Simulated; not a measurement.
Si$_{3}$Ge:
```cif
data_GeSi3
_chemical_formula_sum 'Si3 Ge1'
_space_group_name_H-M_alt 'P-4m2'
_space_group_IT_number 115
_space_group_name_Hall 'P -4 -2'
_cell_length_a 3.88113
_cell_length_b 3.88113
_cell_length_c 5.47823
_cell_angle_alpha 90.000
_cell_angle_beta 90.000
_cell_angle_gamma 90.000
loop_
_atom_site_label
_atom_site_type_symbol
_atom_site_symmetry_multiplicity
_atom_site_Wyckoff_symbol
_atom_site_fract_x
_atom_site_fract_y
_atom_site_fract_z
_atom_site_occupancy
Si1 Si 2 g 0.00000 0.50000 0.24483 1
Si2 Si 1 a 0.00000 0.00000 0.00000 1
Ge1 Ge 1 c 0.50000 0.50000 0.50000 1
```

Relaxed with PBEsol. 

Task: HSE06 on this cell (PAW) gives a gap of 0.92 eV. What does PBEsol give?

Result: 0.25 eV.

Cost on shared cores: the PBEsol run (SCF on a 7×7×5 mesh, then bands and DOS) around 30 core-seconds (rough), the HSE06 run (SCF on 5×5×4, then a few points) very roughly 2.0 core-minutes; the tasks are unlike.

The start of the workflow was typed in or built on a structure type; neither database checked (COD, Materials Project) lists it. Its standing as an ambient phase is unchecked. Symmetry was held in the PBEsol relaxation; of distortions, only those at the zone centre were tested. Spin–orbit coupling is left out wherever it is not named.

Potentials: the earlier of the program's two PAW sets. The files were generated under PBE; for other functionals the program regenerates the frozen cores, and for LDA and PBEsol the local potential too.

The program is a plane-wave DFT code.
